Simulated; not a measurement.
The start is a generated trial cell of Be in the AFLOW prototype A_hP6_194_h (as in C). A full variable-cell relaxation at zero pressure is run with r2SCAN (plane waves to 500 eV, PAW, scalar-relativistic). The first steps use a coarse 8×8×12 k-mesh.

Initial structure:
```yaml
crystal:
  lattice:
    - [4.62973, 0.00000, 0.00000]
    - [-2.31486, 4.00946, 0.00000]
    - [0.00000, 0.00000, 2.63382]
  atoms:
    - { symbol: Be, position: [0.44799, 0.89598, 0.25000] }
    - { symbol: Be, position: [0.55201, 0.44799, 0.75000] }
    - { symbol: Be, position: [0.10402, 0.55201, 0.25000] }
    - { symbol: Be, position: [0.55201, 0.10402, 0.75000] }
    - { symbol: Be, position: [0.44799, 0.55201, 0.25000] }
    - { symbol: Be, position: [0.89598, 0.44799, 0.75000] }
```

```yaml
initial_pressure: "+118 GPa (positive: the cell is compressed)"
outcome: The space group goes from P6₃/mmc (No. 194) to P6/mmm (No. 191), with 3 atoms in the primitive cell
energy_released: 3.15 eV/atom
volume_change: +31.4 %, from 8.15 to 10.71 Å³/atom
Shortest distances (start → end): "The closest pairs of elements (up to four, under 3.6 Å), start → end: Be–Be 1.56 → 2.01 Å"
band_gap_at_the_end: zero (metallic)
optimiser_moves: 21
```

It ends as:

Space group P6/mmm (No. 191); a = 4.2981 Å, b = 4.2981 Å, c = 2.0077 Å, α = 90.00°, β = 90.00°, γ = 120.00°

| atom | site | symmetry | x | y | z |
|---|---|---|---|---|---|
| Be | 3g | mmm | 0.5000 | 0.5000 | 0.5000 |

Final values are on a 13×13×23 k-mesh of the relaxed cell. No spin polarisation in the result.

The run could not lower the symmetry of its start; a shaken copy of this end point relaxes with r2SCAN to P6₃/mmc (No. 194), 0.94 eV/atom lower.

The relaxed structure here is a generated cell of Be: the first start was made by placing the elements on the sites of a structure type, and the end was not matched to a known phase here, so it may be hypothetical. Known forms of Be include space group No. 194.
